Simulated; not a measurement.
Each is relaxed and computed with r²SCAN (plane waves, PAW). Which is the only metal?
(A) CsH, rock salt
(B) PbSe, rock salt
(C) CeSb, rock salt
(D) GaN, rock salt

C, CeSb, rock salt. CeSb: metal; GaN: gap 1.16 eV (indirect); PbSe: gap 0.66 eV (direct); CsH: gap 2.68 eV (direct). The 4f shell is in the valence, and the state reached may lie above the lowest one. Spin orders computed, not proven ground states: CeSb, rock salt ferromagnetic. Not the usual ambient phase: GaN, rock salt. Standing as an ambient phase not checked: CeSb, rock salt; CsH, rock salt. All cells were relaxed under the symmetry of their starts (and spin orders); stability against distortions was not tested throughout. No Hubbard U is applied. Spin–orbit coupling is left out wherever it is not named.

Potentials: the later of the program's two PAW sets.
